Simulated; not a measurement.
BeMo2 (cubic Laves (MgCu2 type), Fd-3m), the unnamed program at the PBEsol level (PAW), all energies at zero smearing, with the estimated change up to a 700 eV cutoff added, with one set of potentials and settings (totals compare only within such a set). Cell of 6 atoms (4 Mo, 2 Be): -19765.661 eV.

| element | reference phase | E (eV/atom) |
|---|---|---|
| Mo | Im-3m, 1 atoms in the cell | -4897.5018 |
| Be | P6_3/mmc, 2 atoms in the cell | -90.3485 |

Formation energy per atom, worked out: (-19765.661 − 4×(-4897.5018) − 2×(-90.3485))/6 = 0.841 eV/atom (81 kJ per mol of atoms), at 0 K, without zero-point energy or fitted corrections.

A made-up cell: these elements were put on the sites of a structure type; neither database checked (COD, Materials Project) lists it. Its standing as an ambient phase is unchecked. The PBEsol relaxation kept the symmetry of its start; phonons show weakly imaginary modes. The run is not spin-polarised. The references are the lowest solids computed at this level, not always the standard phases.

Potentials: the earlier of the program's two PAW sets. The files were generated under PBE; for other functionals the program regenerates the frozen cores, and for LDA and PBEsol the local potential too.
